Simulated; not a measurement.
Here is the system:

Relaxed hypothetical YbSi₂ (fluorite):

```
YbSi2
1.0
    0.00000     3.21574     3.21574
    3.21574     0.00000     3.21574
    3.21574     3.21574     0.00000
Yb Si
1 2
Direct
  0.00000   0.00000   0.00000
  0.25000   0.25000   0.25000
  0.75000   0.75000   0.75000
```

In this cell atom 1 (Yb, nearest neighbour Si at 2.785 Å; its periodic images, 4.5 Å or more away, move with it) is moved by s along Cartesian [110], unit vector (0.707, 0.707, 0.000); all other atoms and the cell stay fixed.

Method: r2SCAN (plane waves to 500 eV, PAW, scalar-relativistic). k mesh 10×10×10 (Γ-centred), Fermi-Dirac smearing 0.05 eV. The energy includes the smearing's −TS. With partly filled bands, energies and forces of such displacements shift with the k mesh and the smearing. YbSi2 is run without spin polarisation. YbSi2 was placed on the fluorite prototype; in this space group it isn't among the measured cells at hand, so it is a hypothetical phase, unless it forms under other conditions. YbSi2 was relaxed with its symmetry unable to fall. The filling of the f shell was not checked against other fillings, so treat energies with care. The zero of ΔE is the undisplaced structure.

The scan covers s from -0.560 to 0.560 Å in 11 points.

**Question.** Is this a single well or a double well?

**Answer.** A single well with its minimum at or next to zero displacement.

**Question.** Is the energy the same for equal positive and negative displacements?

**Answer.** Even: the same for both signs. With its periodic images moving along, the atom's site symmetry in this cell is m-3m.

**Question.** What force acts on the atom along the line at s = -0.560 Å?

**Answer.** 6.45 eV/Å.

**Question.** What is the force constant k = d²E/ds² of this move at s = 0?

**Answer.** 9.27 eV/Å².

(For displaced atoms, the force is minus the slope of the energy, and its curvature is a force constant, which sets phonon frequencies.)
